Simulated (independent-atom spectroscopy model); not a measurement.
Simulated: specular X-ray reflectivity by Parratt recursion with Névot-Croce roughness and Henke factors; no beam divergence or background; θ is the grazing angle of incidence, not 2θ. Photon energy 10000 eV (λ = 1.2398 Å).

Question: A film of Pd lies on GaAs (density 5.32 g/cm³, roughness 0.64 nm). What thickness, density and surface roughness give this curve?

```tsv
θ (°)	log₁₀ R
0.07	-0.01
0.09	-0.01
0.11	-0.02
0.13	-0.02
0.15	-0.02
0.17	-0.03
0.19	-0.03
0.21	-0.04
0.23	-0.04
0.25	-0.05
0.27	-0.06
0.29	-0.08
0.31	-0.10
0.33	-0.14
0.35	-0.30
0.37	-0.59
0.39	-0.77
0.41	-1.13
0.43	-1.03
0.45	-1.42
0.47	-1.32
0.49	-1.46
0.51	-1.76
0.53	-1.52
0.55	-1.88
0.57	-1.91
0.59	-1.75
0.61	-2.16
0.63	-2.11
0.65	-1.95
0.67	-2.34
0.69	-2.33
0.71	-2.13
0.73	-2.44
0.75	-2.58
0.77	-2.30
0.79	-2.50
0.81	-2.81
0.83	-2.50
0.85	-2.56
0.87	-2.95
0.89	-2.73
0.91	-2.63
0.93	-2.96
0.95	-2.99
0.97	-2.76
0.99	-2.94
1.01	-3.20
1.03	-2.94
1.05	-2.95
```

Answer: The curve was made with thickness 48.9 nm, density 10.38 g/cm³ and roughness 0.1 nm. In a fit the fringe spacing fixes the thickness, the fringe contrast, and the critical angle where the film's is the higher one, the density, and the decay at high angle the roughness. Three successive clear minima on this grid, from 0.87° to 1.01°, give λ/(2Δsin θ) ≈ 51 nm without a refraction correction.
